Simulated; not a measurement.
An input for a plane-wave PAW code:

```yaml
crystal:
  lattice:
    - [-2.1870872312, 2.1870872312, 5.5401092335]
    - [2.1870872312, -2.1870872312, 5.5401092335]
    - [2.1870872312, 2.1870872312, -5.5401092335]
  atoms:
    - { symbol: Ra, position: [0.0, 0.0, 0.0] }
    - { symbol: Hg, position: [0.3244954751, 0.3244954751, 0.0] }
    - { symbol: Hg, position: [0.6755045249, 0.6755045249, 0.0] }
basis:
  ecutwfc: 600
  ecutrho_ratio: 5
kpoints:
  mp_grid: { grid: [12, 12, 12] }
hamiltonian:
  xc: lda
scf:
  occupations: { method: gaussian, width: 0.05 }
output:
  forces: true
  stress: true
  eigenvalues: true
  populations: true
```

The start was a prototype's sites filled with these elements, not a measured cell.

Question: What will the run give?

Answer: Pressure -3.6 GPa, gap on the mesh zero (metallic), largest force component 0.051 eV/Å (LDA, scalar-relativistic).

What the program printed, in part:

```
Pseudopotentials: kind: paw
Pseudopotential: Ra, paw, valence charge 20, recommended cutoff 540 eV (normal), Ra.paw
Pseudopotential: Hg, paw, valence charge 20, recommended cutoff 420 eV (normal), Hg.paw
Crystal: 3 atoms, lattice volume = 106.001 Å³
Basis set: ecut = 600 eV, 3543 PW (Γ), FFT grids on a1+a3, a2+a3, a3
Bands: 36, of which v1, the nominal top of the filled ones, is band 30 counted from 1 (29 counted from 0)
Symmetry: 16 space group operations
Space group: I4/mmm (ITA 139), of the structure as read, at distance tolerance 4.7e-5 Å
k-points: 163 of 1728
Initial density: superposition of atomic densities (chi_scale 0.1, normalization cell, long waves kept (reshape's long-wave potential 0.00 eV rms))
Initial wavefunctions: pseudopotential atomic-orbital guess
Functional: x = slater, c = lda
```

SCF trace (energy estimate counted from the last row):
```
iteration   ΔE (eV)  density residual (eV)
        1    -6.290                 2.37e1
        2    -1.703                 5.16e0
        3    -0.417                 1.13e0
        4    -0.017                5.12e-2
        5  -7.3e-04                4.20e-3
        6   5.0e-06                2.51e-4
        7   1.6e-05                1.89e-5
        8     0.000                6.65e-7
        9     0.000                1.20e-7
       10     0.000                1.06e-8
```

```
SCF 1 converged in 10 iterations: F = -42053.534087 eV  dr2 = 1.06e-8
SCF converged after 10 iterations
Free energy (F): -42053.534087 eV
E sigma→0 (E₀):  -42053.533177 eV
Entropy (-TS):   -0.001820 eV (-0.607 meV/atom)
Fermi energy:    11.149332 eV
--- Forces (eV/Å), atoms counted from 1 ---
  atom   1  Ra     0.00000000     0.00000000     0.00000000
  atom   2  Hg     0.00000000     0.00000000    -0.05129295
  atom   3  Hg     0.00000000     0.00000000     0.05129295
--- Stress (GPa, compression-positive) ---
       -3.475362       0.000000       0.000000
        0.000000      -3.475362       0.000000
        0.000000       0.000000      -3.929804
  P = ⅓ Tr σ = -3.6268 GPa (-36.268 kbar)
--- Band table (eV; the first three rows and the last of 163) ---
  k-point 0: bands = ["-104.0517", "-104.0516", "-53.1459", "-53.1407", "-53.1328", "-53.1328", "-53.1298", "-52.3445", "-52.3422", "-52.3186", "-52.3186", "-52.3149", "-52.3149", "-19.2692", "-1.0708", "-0.7822", "-0.7822", "4.0121", "4.0753", "4.2371", "4.2371", "4.2381", "4.3040", "4.3079", "4.4395", "4.4395", "4.4481", "4.6337", "9.1143", "10.1145", "12.3268", "12.6350", "12.6350", "15.9060", "16.4617", "16.4617"]
  k-point 1: bands = ["-104.0517", "-104.0516", "-53.1459", "-53.1407", "-53.1328", "-53.1328", "-53.1298", "-52.3445", "-52.3423", "-52.3186", "-52.3183", "-52.3152", "-52.3149", "-19.2668", "-1.0602", "-0.8284", "-0.8164", "4.0320", "4.0729", "4.2116", "4.2333", "4.2388", "4.3256", "4.4027", "4.4133", "4.4800", "4.4821", "4.6332", "8.9239", "10.2960", "12.3482", "12.4403", "13.0443", "14.8929", "15.6488", "16.5846"]
  k-point 2: bands = ["-104.0517", "-104.0516", "-53.1459", "-53.1407", "-53.1328", "-53.1328", "-53.1298", "-52.3443", "-52.3425", "-52.3187", "-52.3176", "-52.3159", "-52.3149", "-19.2602", "-1.0332", "-0.9398", "-0.9077", "4.0270", "4.0823", "4.1518", "4.2129", "4.2501", "4.3578", "4.3584", "4.3998", "4.5142", "4.6392", "4.9760", "8.5873", "10.7326", "11.7120", "12.7717", "13.3380", "13.6664", "15.4959", "16.8734"]
  k-point 162: bands = ["-104.0517", "-104.0516", "-53.1459", "-53.1407", "-53.1328", "-53.1328", "-53.1298", "-52.3440", "-52.3427", "-52.3186", "-52.3186", "-52.3149", "-52.3149", "-19.2685", "-1.1815", "-0.7723", "-0.7723", "3.9447", "3.9758", "4.0908", "4.1880", "4.1880", "4.3709", "4.4258", "4.4258", "4.4838", "4.6167", "5.7980", "6.6507", "12.3348", "13.0332", "13.6416", "13.6416", "14.9202", "14.9413", "15.0138"]
--- Löwdin populations: 3 sites ---
  site symbol       q [e]
     0     Ra     19.0692
     1     Hg     19.7730
     2     Hg     19.7730
```

Total energies depend on the potentials used, so only differences within one code and one set of settings carry meaning.

Spin–orbit coupling, which matters for such heavy elements, is left out.

Timing: of two timed runs behind this (inputs of 3 atoms), the shorter took 36 s of wall time and the longer 2.4 min, on 2 threads (processor not recorded). Of these: LDA single point, 36 s. The program was a development build.
